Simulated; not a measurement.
Sc$_{2}$C:
```yaml
crystal:
  lattice:
    - [3.25094, 0.00000, 0.00000]
    - [-1.62547, 2.81540, 0.00000]
    - [0.00000, 0.00000, 5.57061]
  atoms:
    - { symbol: Sc, position: [0.66667, 0.33333, 0.71796] }
    - { symbol: Sc, position: [0.33333, 0.66667, 0.28204] }
    - { symbol: C, position: [0.00000, 0.00000, 0.50000] }
```

Relaxed with LDA. Special points in fractions of this cell's reciprocal vectors: Γ (0.000, 0.000, 0.000); M (0.500, 0.000, 0.000); K (0.333, 0.333, 0.000); A (0.000, 0.000, 0.500); L (0.500, 0.000, 0.500); H (0.333, 0.333, 0.500).

Question: List the band energies nearest the Fermi level at these points for LDA (plane waves, PAW).

Answer: In eV from the Fermi level; about four levels below and three above (degenerate sets whole), none deeper than 8.9 eV; points with the same levels are listed once.

```json
[
 {"k": "Γ", "below": "-3.86 -2.13 -1.39 -1.39", "above": "1.78 1.98 1.98"},
 {"k": "M", "below": "-1.88 -1.46 -0.57 -0.02", "above": "0.67 3.80 3.87"},
 {"k": "K", "below": "-8.64 -2.70 -2.70 -1.70", "above": "0.01 0.31 0.31"},
 {"k": "A", "below": "-4.61 -1.43 -1.43 -0.93", "above": "1.12 1.79 1.79"},
 {"k": "L", "below": "-3.66 -1.98 -1.38 -0.23", "above": "0.18 0.52 3.24"},
 {"k": "H", "below": "-8.64 -2.76 -2.76 -1.92", "above": "0.57 0.57 1.09"}
]
```

Space group P-3m1. The first step of the workflow began from a Materials Project structure, measured or hypothetical; the Crystallography Open Database copy checked does not list it. Its standing as an ambient phase is unchecked. The LDA relaxation kept the symmetry of its start. At this level one shear constant comes out slightly negative (-2.4 GPa); in a metal so small a value can hinge on k-mesh and smearing, so mechanical stability is left open. No spin polarisation was allowed.

Potentials: the later of the program's two PAW sets.
